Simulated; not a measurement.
Si in space group Fd-3m (No. 227; Si on 8a, Si on 32e, Si on 96g) under volume change, plane-wave PAW r²SCAN, atoms relaxed at each volume in a cell kept cubic.

| V (Å³/atom) | E − E(relaxed) (meV/atom) | P (GPa) | gap on the k-mesh (eV) |
|---|---|---|---|
| 21.201 | 46.1 | 7.63 | 0.58 |
| 21.900 | 19.4 | 4.68 | 0.67 |
| 22.599 | 4.6 | 2.17 | 0.74 |
| 23.298 | 0.0 | 0.00 | 0.79 |
| 23.997 | 4.1 | -1.86 | 0.80 |
| 24.696 | 15.8 | -3.43 | 0.81 |
| 25.395 | 33.8 | -4.77 | 0.81 |

**Question.** What does a third-order Birch–Murnaghan fit give for V₀, B₀ and B′?

**Answer.** V₀ = 23.30 Å³/atom, B₀ = 66.4 GPa, B′ = 4.2.

**Question.** How does the gap respond to pressure, on average over the volumes in the table?

**Answer.** dE_g/d ln V ≈ 1.2 eV, so dE_g/dP = −(dE_g/d ln V)/B₀ ≈ -18 meV/GPa (for the gap sampled on this mesh). This is only an average: the gap falls faster than this under compression and hardly changes on expansion.

The workflow started from a Materials Project entry (that database holds measured and hypothetical structures alike). Its sites differ from those of the usual phase in this space group: this is a less dense form of silicon, not the diamond structure. Nor is it the well-known type-II clathrate, which fills the same kinds of site: here the 8a–32e distances are much longer than a normal Si–Si bond. The r²SCAN relaxation kept the symmetry of its start; its stability against distortions is not shown here.

Potentials: the earlier of the program's two PAW sets. The files were generated under PBE; for other functionals the program regenerates the frozen cores, and for LDA and PBEsol the local potential too.
